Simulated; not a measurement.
A run. Input:

Input:
```yaml
crystal:
  lattice:
    - [3.7857441842, 0.0, 0.0]
    - [0.0, 3.7857441842, 0.0]
    - [0.0, 0.0, 3.7857441842]
  atoms:
    - { symbol: Cd, position: [0.0, 0.0, 0.0] }
    - { symbol: Te, position: [0.5, 0.5, 0.5] }
kpoints:
  mp_grid: { grid: [11, 11, 11] }
  band_path:
    path:
      - [[0.0, 0.0, 0.0], [0.0, 0.5, 0.0], [0.5, 0.5, 0.0], [0.0, 0.0, 0.0], [0.5, 0.5, 0.5], [0.0, 0.5, 0.0]]  # Γ-X-M-Γ-R-X
      - [[0.5, 0.5, 0.5], [0.5, 0.5, 0.0]]  # R-M
    npoints: 18
basis: { xc_grid: 2 }
hamiltonian:
  xc: pbe
  pseudopotentials: { kind: paw }
scf:
  n_extra_bands: 8
  convergence: { dr2_threshold: 0.0000000001 }
  occupations: { method: gaussian, width: 0.05 }
checkpoint: { write: metal.run }
output:
  forces: true
  stress: true
  eigenvalues: true
  cutoff_correction: 700 eV
  dos:
    e_range: [-15.0, 12.0]
    de: 0.05
    nscf_kmesh: { grid: [16, 16, 16] }
    projected: { site_lists: { cell: [Cd, Te] } }
```

Output (shortened):

```
Pseudopotential: Cd, paw, valence charge 20
Pseudopotential: Te, paw, valence charge 16
Functional definition: PBE
Crystal: 2 atoms, lattice volume = 54.257 Å³
Basis set: ecut = 420 eV, 1045 PW (Γ), exchange–correlation on 54×54×54 points (8 copies of the dense FFT grid, shifted against one another)
Bands: 26, of which v1, the nominal top of the filled ones, is band 18 counted from 1 (17 counted from 0)
Symmetry: 48 space group operations
Space group: Pm-3m (ITA 221), of the structure as read, at distance tolerance 3.8e-5 Å
k-points: 56 of 1331
SCF iter   1: F=—  HF=-15234.258902 eV  |F-HF|=—  |Δ(HF+E_count)|=         —  Δρ=9.69e-4  dr2=4.71e-4  ethr=1.77e-3  ⟨swp⟩=5.7  Hψ=6738  notcnv=0  defer=21
preconditioner: auto → Resta (q_TF=auto, 2.548 Å⁻¹)
SCF iter   2: F=—  HF=-15234.258914 eV  |F-HF|=—  |Δ(HF+E_count)|=   1.18e-5  Δρ=4.25e-4  dr2=4.22e-5  ethr=1.31e-6  ⟨swp⟩=3.9  Hψ=3415  notcnv=0  defer=54
SCF iter   3: F=—  HF=-15234.259023 eV  |F-HF|=—  |Δ(HF+E_count)|=   1.09e-4  Δρ=2.07e-4  dr2=1.19e-5  ethr=1.17e-7  ⟨swp⟩=2.0  Hψ=1576  notcnv=0  defer=54
SCF iter   4: F=—  HF=-15234.259043 eV  |F-HF|=—  |Δ(HF+E_count)|=   2.05e-5  Δρ=2.21e-5  dr2=2.25e-7  ethr=3.31e-8  ⟨swp⟩=2.0  Hψ=1819  notcnv=0  defer=54
SCF iter   5: F=—  HF=-15234.259040 eV  |F-HF|=—  |Δ(HF+E_count)|=   3.37e-6  Δρ=5.75e-6  dr2=1.03e-8  ethr=6.24e-10  ⟨swp⟩=2.0  Hψ=1816  notcnv=0  defer=54
SCF iter   6: F=—  HF=-15234.259040 eV  |F-HF|=—  |Δ(HF+E_count)|=   7.69e-9  Δρ=5.57e-7  dr2=1.66e-10  ethr=2.85e-11  ⟨swp⟩=2.0  Hψ=2268  notcnv=0  defer=54
SCF iter   7: F=-15234.259040 eV  HF=-15234.259040 eV  |F-HF|=1.82e-12  |Δ(HF+E_count)|=  1.53e-10  Δρ=1.39e-7  dr2=1.09e-11  ethr=1.00e-12  ⟨swp⟩=9.8  Hψ=7003  notcnv=0
SCF 1 converged in 7 iterations: F = -15234.259040 eV  dr2 = 1.09e-11
NSCF: frozen V_eff on 110 k-points
NSCF: frozen V_eff on 165 k-points
SCF converged after 7 iterations
Free energy (F): -15234.259040 eV
Harris-Foulkes:  -15234.259040 eV  (|F-HF|=1.82e-12)
Internal energy: -15234.257186 eV  (E = F + TS)
E sigma→0 (E₀):  -15234.258113 eV
Entropy (-TS):   -0.001854 eV (-0.927 meV/atom)
Estimated correction to a cutoff of 700 eV: -0.003278 eV
Fermi energy:    11.163578 eV
--- Per-component energies (eV) ---
  E_band       = -672.774075
  E_kinetic    = 684.884960
  E_local      = -4324.955460  (includes V_loc(G=0)·N_el)
  E_nonlocal   = -277.070595
  E_hartree    = 2245.018096
  E_xc         = -300.443225
  E_vxc        = -324.961481  (∫ρ·V_xc dr)
  E_paw        = -8745.795699  (= ΣΔE_a)
  E_vpaw       = -920.707633  (= ΣTr[D̂ρ^β])
  E_aug_tail   = -0.000191  (compensation charges beyond the density's cutoff)
  E_ewald      = -4515.895070
  E_smearing   = -0.001854  (= −TS)
  E_closure    = 0.000000  (closes the sum)
  Σ components = -15234.259040   (vs F -15234.259040, Δ=0.00e0)
  [band-id]    e_kinetic+e_local+e_nonlocal+2·e_hartree+e_vxc+e_vpaw+e_augmentation_tail = -672.774208   (vs E_band -672.774075, Δ=-1.34e-4)
--- Forces (eV/Å), atoms counted from 1 ---
  atom   1  Cd     0.00000000     0.00000000     0.00000000
  atom   2  Te     0.00000000     0.00000000     0.00000000
  max |Σ_I F_I| component: 0.0 eV/Å
--- Stress (GPa, compression-positive) ---
       -0.003467       0.000000       0.000000
        0.000000      -0.003467       0.000000
        0.000000       0.000000      -0.003467
  P = ⅓ Tr σ = -0.0035 GPa (-0.035 kbar)
--- Band table (eV; the first three rows and the last of 56) ---
  k-point 0: bands = ["-91.2919", "-52.3548", "-52.3548", "-52.3548", "-25.6091", "-25.6091", "-25.6018", "-25.6018", "-25.6018", "-1.0093", "2.6261", "2.6261", "2.8826", "2.8826", "2.8826", "9.9882", "10.1921", "10.1921", "10.1921", "16.0967", "16.0967", …
  k-point 1: bands = ["-91.2919", "-52.3549", "-52.3548", "-52.3548", "-25.6091", "-25.6085", "-25.6019", "-25.6019", "-25.6017", "-0.9498", "2.6283", "2.6399", "2.8710", "2.8710", "2.8832", "8.9388", "10.2737", "10.2737", "11.0307", "16.1460", "16.5032", …
  k-point 2: bands = ["-91.2919", "-52.3552", "-52.3548", "-52.3548", "-25.6090", "-25.6068", "-25.6023", "-25.6023", "-25.6017", "-0.7797", "2.6341", "2.6751", "2.8403", "2.8403", "2.8850", "7.7454", "10.5059", "10.5059", "11.7353", "16.2905", "17.3085", …
  k-point 55: bands = ["-91.2918", "-52.3558", "-52.3558", "-52.3558", "-25.6054", "-25.6054", "-25.6054", "-25.5972", "-25.5972", "1.2885", "2.5299", "2.5299", "2.6194", "3.0025", "3.0025", "8.6967", "8.8819", "8.8819", "11.1229", "12.2770", "12.2770", …
```

Cost: around 18 core-seconds (rough) on shared cores.

The start of the workflow was typed in or built on a structure type; neither database checked (COD, Materials Project) lists it. It is not the phase usual at ambient conditions (space group No. 216). The cell was relaxed with PBE under the symmetry of its start; its stability against distortions is not shown here. The volume moved by 18 % from the start of the relaxation. Spin–orbit coupling is left out wherever it is not named.

Potentials: the later of the program's two PAW sets.

The program is a plane-wave DFT code.
